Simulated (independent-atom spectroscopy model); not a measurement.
Simulated ion backscattering from a thin film (Rutherford cross sections with L'Ecuyer screening, mean atomic weights, no energy loss or resonances); ideal resolution, and atoms about as light as the ion give no peak. Conditions: 2 MeV ⁴He ions, scattering angle 165°.

Q: Which composition gives this spectrum?

```csv
energy (keV),relative intensity
862,19.1
1675,97.2
1783,100.0
```

In this model the signal per atom, relative to the largest, is 0.0239 for the peak at 862, 0.486 for the peak at 1675, 1.00 for the peak at 1783.

A. BaY₃F₁₁
B. BaY₂F₈
C. Ba₂YF₇
D. BaYF₅

A: B. Assignments: 862 F, 1675 Y, 1783 Ba. Intensity over signal per atom gives F 19.1/0.0239 ≈ 800, Y 97.2/0.486 ≈ 200, Ba 100.0/1.00 ≈ 100, in the ratio 8 : 2 : 1.
